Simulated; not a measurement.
Relaxed-ion elastic tensor of NbN (rock salt, Fm-3m) in GPa (Voigt order), plane-wave PAW r²SCAN; density 8.27 g/cm³, 10.73 Å³ per atom.

```
 681   143   143   0.0   0.0   0.0
 143   681   143   0.0   0.0   0.0
 143   143   681   0.0   0.0   0.0
 0.0   0.0   0.0  80.9   0.0   0.0
 0.0   0.0   0.0   0.0  80.9   0.0
 0.0   0.0   0.0   0.0   0.0  80.9
```

Task: Is the crystal mechanically stable?

Result: Yes: the smallest eigenvalue of C is 80.9 GPa.

Task: Work out the Voigt, Reuss and Hill averages.

Result: K_V = 323, K_R = 323, K_H = 323; G_V = 156, G_R = 112, G_H = 134 GPa.

Task: Give Young's modulus, Poisson's ratio, Pugh's ratio and the universal anisotropy index.

Result: E = 9KG/(3K + G) = 354 GPa; ν = 0.32; K/G = 2.41 (ductile by the Pugh limit of 1.75); A_U = 5G_V/G_R + K_V/K_R − 6 = 1.95.

Task: Estimate the sound speeds and the Debye temperature.

Result: v_l = √((K + 4G/3)/ρ) = 7790 m/s, v_t = √(G/ρ) = 4030 m/s, mean 4510 m/s; Θ = (h/k)(3n/4πV)^(1/3) v_m = 609 K.

Task: Give the Zener ratio and Young's modulus along [100], [110] and [111].

Result: A = 2C44/(C11 − C12) = 0.30; 1/E = S11 − 2(S11 − S12 − S44/2)Γ with Γ = 0, 1/4, 1/3 gives 632, 267, 224 GPa.

The cell was relaxed with r²SCAN under the symmetry of its start; of distortions, only those at the zone centre were tested. No spin polarisation was allowed. As this level gives no gap, shear constants depend on the k-mesh and smearing (Fermi–Dirac, 0.1 eV here).

Potentials: the later of the program's two PAW sets.
